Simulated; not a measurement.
Relaxed-ion elastic tensor of BAs in space group P-6m2 (No. 187; B on 1a, As on 1f) in GPa (Voigt order), DFT-PBEsol with PAW potentials; density 5.74 g/cm³, 12.40 Å³ per atom.

```
 233  36.7  80.2   0.0   0.0   0.0
36.7   233  80.2   0.0   0.0   0.0
80.2  80.2   303   0.0   0.0   0.0
 0.0   0.0   0.0  14.6   0.0   0.0
 0.0   0.0   0.0   0.0  14.6   0.0
 0.0   0.0   0.0   0.0   0.0  98.1
```

Q: Is the crystal mechanically stable?

A: Yes: the smallest eigenvalue of C is 14.6 GPa.

Q: Work out the Voigt, Reuss and Hill averages.

A: K_V = 129, K_R = 124, K_H = 127; G_V = 63.6, G_R = 29.6, G_H = 46.6 GPa.

Q: Give Young's modulus, Poisson's ratio, Pugh's ratio and the universal anisotropy index.

A: E = 9KG/(3K + G) = 125 GPa; ν = 0.34; K/G = 2.72 (ductile by the Pugh limit of 1.75); A_U = 5G_V/G_R + K_V/K_R − 6 = 5.77.

Q: Estimate the sound speeds and the Debye temperature.

A: v_l = √((K + 4G/3)/ρ) = 5730 m/s, v_t = √(G/ρ) = 2850 m/s, mean 3200 m/s; Θ = (h/k)(3n/4πV)^(1/3) v_m = 411 K.

Q: Solve the Christoffel equation for the three sound speeds along x, y, z.

A: Eigenvalues of C_ijkl n_j n_l equal ρv². In km/s, slowest first: x 1.59, 4.13, 6.37; y 1.59, 4.13, 6.37; z 1.59, 1.59, 7.27.

Q: How much does each axis shrink under pressure?

A: Linear compressibilities β_i = Σ_j S_ij (j = 1 to 3): x 3.2, y 3.2, z 1.6 per TPa.

The cell is a constructed one: a structure type filled with these elements; neither database checked (COD, Materials Project) lists it. It is not the phase usual at ambient conditions (space group No. 216). Symmetry was held in the PBEsol relaxation. At this level the phase is dynamically unstable (imaginary phonons). As this level gives no gap, shear constants depend on the k-mesh and smearing (Fermi–Dirac, 0.1 eV here). On the denser mesh and wider smearing of the elastic run this cell carries a stress of 0.6 GPa.

Potentials: the earlier of the program's two PAW sets. The files were generated under PBE; for other functionals the program regenerates the frozen cores, and for LDA and PBEsol the local potential too.
